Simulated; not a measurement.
CaZnC2O6:
```
CaZnC2O6
1.0
    2.40595     1.38908     5.33865
   -2.40595     1.38908     5.33865
    0.00000    -2.77815     5.33865
Ca Zn C O
1 1 2 6
Direct
  0.00000   0.00000   0.00000
  0.50000   0.50000   0.50000
  0.75767   0.75767   0.75767
  0.24233   0.24233   0.24233
  0.72847   0.03626   0.50407
  0.27153   0.96374   0.49593
  0.03626   0.50407   0.72847
  0.96374   0.49593   0.27153
  0.50407   0.72847   0.03626
  0.49593   0.27153   0.96374
```

Relaxed with r²SCAN.

**Question.** Give the Bader charges and volumes of the independent atoms, from the unnamed program at the r²SCAN level (PAW).

**Answer.** 

```tsv
atom	Bader charge (e)	Bader volume (Å³)
Ca1	+1.67	11.9
Zn2	+1.46	8.7
C3	+2.37	3.1
O5	-1.31	13.4
```

Space group R-3. The workflow started from a Materials Project entry (that database holds measured and hypothetical structures alike); the Crystallography Open Database copy checked does not list it. Its standing as an ambient phase is unchecked. The r²SCAN relaxation kept the symmetry of its start; its stability against distortions is not shown here.

Potentials: the later of the program's two PAW sets.
